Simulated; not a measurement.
**¹¹⁹Sn Mössbauer parameters in TiO2 with Sn replacing Ti**

Cell: a supercell of TiO2 (rutile type, P4_2/mnm) built from a COD entry, with the ions relaxed around the defect (PBE).

Space group Pmmm (No. 47); a = 6.4944, b = 6.4944, c = 8.8722 Å.

```csv
site,Wyckoff,site symmetry,x,y,z
Sn,1a,mmm,0.0000,0.0000,0.0000
Ti2,2q,mm2,0.0000,0.0000,0.3380
Ti4,1f,mmm,0.5000,0.5000,0.0000
Ti5,2t,mm2,0.5000,0.5000,0.3336
Ti7,2s,mm2,0.5000,0.0000,0.1697
Ti8,1d,mmm,0.5000,0.0000,0.5000
Ti10,2r,mm2,0.0000,0.5000,0.1677
Ti11,1g,mmm,0.0000,0.5000,0.5000
O13,2i,2mm,0.3112,0.0000,0.0000
O14,4w,.m.,0.3043,0.0000,0.3340
O16,2k,2mm,0.8050,0.5000,0.0000
O17,4x,.m.,0.8033,0.5000,0.3355
O19,4v,m..,0.5000,0.3045,0.1668
O20,2p,m2m,0.5000,0.3035,0.5000
O22,4u,m..,0.0000,0.7980,0.1767
O23,2n,m2m,0.0000,0.8043,0.5000
```

One atom of each set is listed.

All values are calculated (DFT, PBE, plane waves and PAW, scalar-relativistic, 420 eV cutoff, Γ-centred 3×3×2 k-points, Fermi–Dirac smearing 0.01 eV), not measured.

Isomer shifts (against SnO₂) follow from the electron density at the nucleus, δ = α(ρ − ρ₀), with α = 0.099 mm s⁻¹ a₀³ and ρ₀ = 183191.44 a₀⁻³ from a line fitted to 8 measured compounds at this level of theory (rms miss 0.12 mm/s). ΔE_Q = ½eQV_zz(1 + η²/3)^½ with Q = -0.132 b for the 23.9 keV state.

Q: Where do the absorption lines lie?

A: Sn (1 atom a cell): δ = -0.02, |ΔE_Q| = 0.33 mm/s, a doublet too narrow to resolve, seen as one line at -0.02 mm/s.

The defect repeats with the cell of 36 atoms, so it feels its images: sites between two images don't show the values beside a lone defect, and zeros or small values of η there can come from the images' arrangement. The relaxation keeps the site symmetry mmm of the start, so the impurity can't leave its site; a start off the site could end lower. Without spin–orbit coupling (the program notes it for Sn) the gradients can shift by some per cent, and by up to a factor of two, as the program warns. The cell keeps the host's lattice, where the PBE pressure is 9 GPa.

Timing: the run behind this (36 atoms in its input) took 5 min of wall time on one thread of Arm Neoverse V1. Command: `dft run input.yaml --threads 1 --pin off --max-ram 3072MiB --backend cpu --events-out ev --progress --plain --runs-dir out`. The machine was shared, and the program was a development build.
